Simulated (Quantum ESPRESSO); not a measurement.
# Electric field gradients in CsMgBr3 (changed cell)

```yaml
crystal:
  lattice:
    - [7.72483, 0.00000, 0.00000]
    - [-3.86242, 6.68990, 0.00000]
    - [0.00000, 0.00000, 6.37969]
  atoms:
    - { symbol: Cs, position: [0.66667, 0.33333, 0.25000] }
    - { symbol: Cs, position: [0.33333, 0.66667, 0.75000] }
    - { symbol: Mg, position: [0.00000, 0.00000, 0.50000] }
    - { symbol: Mg, position: [0.00000, 0.00000, 0.00000] }
    - { symbol: Br, position: [0.67926, 0.83963, 0.25000] }
    - { symbol: Br, position: [0.32074, 0.16037, 0.75000] }
    - { symbol: Br, position: [0.83963, 0.67926, 0.75000] }
    - { symbol: Br, position: [0.16037, 0.32074, 0.25000] }
    - { symbol: Br, position: [0.16037, 0.83963, 0.25000] }
    - { symbol: Br, position: [0.83963, 0.16037, 0.75000] }
```
The cell was made here from a computed Materials Project entry: strained by -2 % along the unique axis and by +1 % across it, atoms relaxed (PBE without dispersion, pw.x of a modified build of Quantum ESPRESSO, symmetry kept). The parent is CsMgBr3 in P6₃/mmc; whether this form has been observed was not checked. Stability against distortions was not tested.

Convention: |Vzz| is the largest principal value, η_Q = (Vxx − Vyy)/Vzz, |C_Q| = |eQVzz/h|. Cores are frozen. Against all-electron runs on small test molecules, this scheme's |Vzz| missed by −5 % on Br. Cs had no test against all-electron runs. Spin–orbit coupling is left out, a limit on Cs. Static lattice: thermal averaging is not included.

Quadrupole moments taken as inputs (sizes, barn, from the tables of PySCF and pymatgen): ¹³³Cs 0.00343, ²⁵Mg 0.199, ⁷⁹Br 0.313.

Q: What do the calculations give at each independent site (field gradients by PBE PAW (JTH datasets; density from pw.x of Quantum ESPRESSO, gradients reconstructed from it by a script), 20 Ha, k-mesh 4×4×4 through Γ)?

A: 
| site | site symmetry | Vzz (a.u.) | η_Q | ∣C_Q∣ (MHz) |
|---|---|---|---|---|
| Cs (atoms 1, 2) | -6m2 | 0.220 | 0.00 | 0.18 (¹³³Cs) |
| Mg (atoms 3, 4) | -3m | under 0.02 | – | under 0.94 (²⁵Mg) |
| Br (atoms 5, 6, 7, 8, 9, 10) | mm2 | -1.112 | 0.71 | 81.8 (⁷⁹Br) |
